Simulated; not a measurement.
The relaxed structure here is a generated cell of Cd: the first start was made by placing the elements on the sites of a structure type, and the end was not matched to a known phase here, so it may be hypothetical. Known forms of Cd include space group No. 194.

One stationary structure of Cd. Space group Fm-3m (No. 225), fcc (Cu type). All values below come from r2SCAN (plane waves to 500 eV, PAW, scalar-relativistic).

Space group Fm-3m (No. 225); a = b = c = 4.429 Å, α = β = γ = 90.00°

```csv
atom,site,symmetry,x,y,z
Cd,4a,m-3m,0.0000,0.0000,0.0000
```
(The calculation used a cell of 1 atom; values per cell refer to that cell.)

```json
{
  "volume_per_atom": "21.72 Å³",
  "density": "8.59 g/cm³",
  "band_gap": "no gap (metallic)",
  "Density of states at the Fermi level": "about 0.28 states/eV/atom (0.05 eV Fermi–Dirac broadening, 18×18×18 k-mesh)",
  "shortest_distances": "Cd–Cd 3.13 Å",
  "k-mesh": "18×18×18"
}
```

No spin polarisation in the result.

The run could not lose the symmetry of its start, so the end can be a saddle point.
